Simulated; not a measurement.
BeS (zinc blende, F-43m) at seven volumes, plane-wave PAW PBEsol, scaled uniformly. One row is withheld.

```csv
V (Å³/atom),P (GPa),gap on the k-mesh (eV)
12.881,10.95,2.67
13.305,?,?
13.730,3.14,2.84
14.155,0.00,2.91
14.579,-2.72,2.97
15.004,-5.07,3.03
15.429,-7.11,3.09
```

Fit the shown pressures and predict the withheld one.

P = (3/2)B₀(x^(7/2) − x^(5/2))[1 + (3/4)(B′ − 4)(x − 1)] with x = (V₀/V)^(2/3). Least squares on the six rows gives V₀ = 14.155 Å³/atom, B₀ = 97.2 GPa, B′ = 3.79. At V = 13.305, x = 1.0421 and P = 6.77 GPa. The run itself gave 6.76 GPa.

Do the same for the gap.

A parabola in y = ln(V/V₀) gives E_g = 2.91 + (2.3)y + (-2)y² eV; at y = -0.0619 that is 2.76 eV. The run gave 2.76 eV.

The cell was relaxed with PBEsol under the symmetry of its start.

Potentials: the later of the program's two PAW sets.
